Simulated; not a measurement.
## Alloying W with Mo

The calculation used DFT PBE, scalar-relativistic, plane waves, PAW. Run with 420 eV cutoff, 12×12×8 k-mesh, Gaussian smearing of 0.10 eV, no spin polarisation.

Reference structure (relaxed):

```yaml
crystal:
  lattice:
    - [0.00000, 3.18222, -3.18222]
    - [3.18222, -3.18222, 0.00000]
    - [-3.18622, -3.18622, -3.18622]
  atoms:
    - { symbol: W, position: [0.66667, 0.33333, 0.83333] }
    - { symbol: W, position: [0.33333, 0.66667, 0.66667] }
    - { symbol: W, position: [0.00000, 0.00000, 0.50000] }
    - { symbol: W, position: [0.66667, 0.33333, 0.33333] }
    - { symbol: W, position: [0.33333, 0.66667, 0.16667] }
    - { symbol: W, position: [0.00000, 0.00000, 0.00000] }
```

Mo takes some of the 6 W sites (atoms counted from 1 in the order above); cell and atoms are relaxed within the symmetry of each ordered start. The mixing energy is per mixed site over the two end members in this structure and cell, which needn't be the stable phases, so a gain doesn't show that the mixture is stable. These are small ordered cells, not random alloys.

Spin–orbit coupling is left out, which can shift energies with elements as heavy as these.

**Question.** Give the relaxed cell with Mo on sites 5 6.

**Answer.**
```yaml
crystal:
  lattice:
    - [0.00000, 3.17626, -3.17626]
    - [3.17626, -3.17626, 0.00000]
    - [-3.17590, -3.17590, -3.17590]
  atoms:
    - { symbol: W, position: [0.66667, 0.33333, 0.83347] }
    - { symbol: W, position: [0.33333, 0.66667, 0.66625] }
    - { symbol: W, position: [0.00000, 0.00000, 0.50042] }
    - { symbol: W, position: [0.66667, 0.33333, 0.33320] }
    - { symbol: Mo, position: [0.33333, 0.66667, 0.16620] }
    - { symbol: Mo, position: [0.00000, 0.00000, 0.00047] }
```
Mixing energy -0.2 meV/site, space group P-3m1 (164).

Cost: 8 runs of about 22 core-minutes in all, on Arm Neoverse V2 (shared hosts).